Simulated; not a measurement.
Candidates compared on computed values. A cold calorimeter or bolometer resolves small energies when its absorber holds little heat, and in an insulator that falls as (T/Θ)³.

The yardstick is α-quartz SiO2. A cube of 1 mm edge at 0.3 K; all rows have a gap at this level.

Levels of theory: Debye temperature: r²SCAN, elastic tensor, Hill average; volume per atom, density: r²SCAN, relaxed cell. The D4 dispersion term is added in values of the rows Ge (Fd-3m, cF136).

Runs started from generated or typed cells of the structure named: GaN; BaHfO3. Whether these are the forms stable at ambient conditions was not checked: SiC (P6₃mc, hP16). No claim is made that these are known or stable phases: MgZn2O3 (P-3m1, hP6); Ge (Fd-3m, cF136). Over 15 meV/atom above the lowest phase of their formula at hand: Ge (Fd-3m, cF136) (58 meV/atom, r²SCAN+D4). Spin–orbit coupling is left out unless named.

Working rules: C per volume = 1944 J/(K·mol)(T/Θ)³/(0.6022 V) = 3228 (T/Θ)³/V; thermodynamic noise = √(k_B T² C_total); relative noise = noise/noise_ref.

```tsv
crystal	Debye temperature (K)	V (Å³/atom)	density (g/cm³)	C (J/K per cm³)	noise (eV)	noise (relative)
MgZn2O3 (P-3m1, hP6)	599	9.58	5.87	4.233e-8	45.27	1.07
α-quartz SiO2, reference	572	12.62	2.64	3.690e-8	42.27	1.00
Ge (Fd-3m, cF136)	341	25.84	4.67	8.506e-8	64.17	1.52
ZnF2 (rutile)	409	11.53	4.96	1.105e-7	73.14	1.73
GaN (zinc blende)	632	11.37	6.11	3.037e-8	38.35	1.55
KMgF3 (cubic perovskite)	571	12.62	3.17	3.710e-8	42.38	1.00
BaHfO3 (cubic perovskite)	491	14.58	8.29	5.050e-8	49.45	1.17
SiC (P6₃mc, hP16)	1190	10.33	3.22	5.007e-9	15.57	0.37
KZnF3 (cubic perovskite)	441	13.25	4.05	7.669e-8	60.93	1.44
```

**Question.** One entry in the column «noise (relative)» was worked out wrongly. Which, and what should it be?

**Answer.** The row of GaN shows 1.55. From its own inputs, relative noise: 38.35/42.27 = 0.91. The other rows agree with the rules.

With the correction: Ranking by relative noise, lowest first: SiC (P6₃mc, hP16) (0.37 ± 0.022), GaN (0.91 ± 0.055), α-quartz SiO2 (1.00 ± 0.060) ≈ KMgF3 (1.00 ± 0.060) ≈ MgZn2O3 (P-3m1, hP6) (1.07 ± 0.064), BaHfO3 (1.17 ± 0.070), KZnF3 (1.44 ± 0.087) ≈ Ge (Fd-3m, cF136) (1.52 ± 0.091), ZnF2 (1.73 ± 0.10). The ± follows from allowances picked for this note (Debye temperature 4 %, volume per atom 1 %), carried to first order and added in quadrature, each row's own inputs moving alone; ≈ joins neighbours closer than their two ± added in quadrature. At the edge of that rule, so that a last digit could turn the call: BaHfO3 and MgZn2O3 (P-3m1, hP6). 2 of the 8 others clearly beat the reference on this figure.

Θ comes from averaged elastic constants. Free carriers, two-level defects, nuclear spins and metal films add heat capacity that the Debye law lacks. Where several phases of a formula are at hand, those over 0.1 eV/atom above the lowest were not drawn (by r²SCAN where it compared them, else by the largest value; a layered or molecular lowest phase counts only with a dispersion term); other phases could lie lower still. Each row is the phase named, which need not be the stable one under ambient conditions. The rows are a sample and no shortlist: familiar crystals first, some related and some not, whatever their agreement with measurement; tables with many equal figures were not kept. Limits of the draw: gap over 1 eV but for Si, Ge and GaAs, no magnets; for moduli and speeds, an anisotropy index under 2.5, no layered crystals; no unfamiliar magnets, and cubic perovskites only if shown or known to be stable. As a rule kept out of such tables: 4f compounds, open-shell compounds run without a Hubbard term, cells found unstable in the tests at hand, cells close to a higher symmetry, and runs set to a pressure or over 12 % in volume from the crystal's fullest run.
